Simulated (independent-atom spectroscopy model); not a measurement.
## ScCrC₂: microprobe k-ratios

Material: ScCrC₂, density 4.885 g/cm³ (from a DFT-relaxed cell). Simulated microprobe data: single-scattering Monte Carlo (8000 tracks, Dirac elastic cross sections, Joy-Luo stopping), k-ratios against notional pure-element standards, absorption on the way out, no fluorescence or Coster-Kronig feeding. H to Be give no line. Absorption of lines under 1 keV comes from tables that are poor there, so their k-ratios are uncertain by tens of per cent; lines near an edge of the matrix are ill-defined too.

Beam 20 keV at normal incidence, take-off angle 40°.

```
 line  mass share (%)  k-ratio  k / mass fraction  escaping fraction  mean depth (nm)
Sc Kα            37.2    0.357               0.96               0.95              540
Cr Kα            43.0    0.383               0.89               0.92              510
 C Kα            19.9    0.103               0.52               0.12              660
```

Run: 1.0 s of CPU time on 1 thread of Intel(R) Xeon(R) Processor @ 2.60GHz (shared host), peak memory 0.87 GiB. The time includes the standards where they had not yet been cached.
